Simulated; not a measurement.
# Migration of Cr in Ga

Computed with DFT PBE, scalar-relativistic, plane waves, PAW. Settings: 420 eV cutoff, 4×4×3 k-mesh, shifted by half a step, Gaussian smearing of 0.10 eV, collinear spin.

Host crystal, relaxed:

```
Ga
1.0
     2.28651   -3.87036    0.00000
     2.28651    3.87036    0.00000
     0.00000    0.00000    4.58925
Ga
4
Direct
  0.65629 0.34371 0.41748
  0.84371 0.15629 0.91748
  0.34371 0.65629 0.58252
  0.15629 0.84371 0.08252
```

In a supercell of 16 host sites, Cr trades places with a neighbouring Ga vacancy, moving 2.41 Å between the relaxed ends. Climbing-image nudged elastic band at fixed cell with images 0 (start) to 4 (end), the path measured over all atoms, converged to 0.05 eV/Å; the order of the saddle wasn't checked, and the small cell leaves errors of about a tenth of an eV.

Supercell rows in host cell vectors: 1 1 -1; 1 1 1; 1 -1 0. Cr was set at (0.656, 0.344, 0.417) of the host cell.

At the relaxed start Cr has 4 Ga at 2.74 Å, 2 Ga at 2.80 Å.

Problem. How high is the barrier, and where does the atom pass?

Solution. 0.28 eV at image 2, where Cr has 4 Ga at 2.93 Å, 2 Ga at 2.96 Å.

Cost: 1 run of about 100 core-minutes, on Intel Xeon Platinum 8488C (Sapphire Rapids) (shared hosts).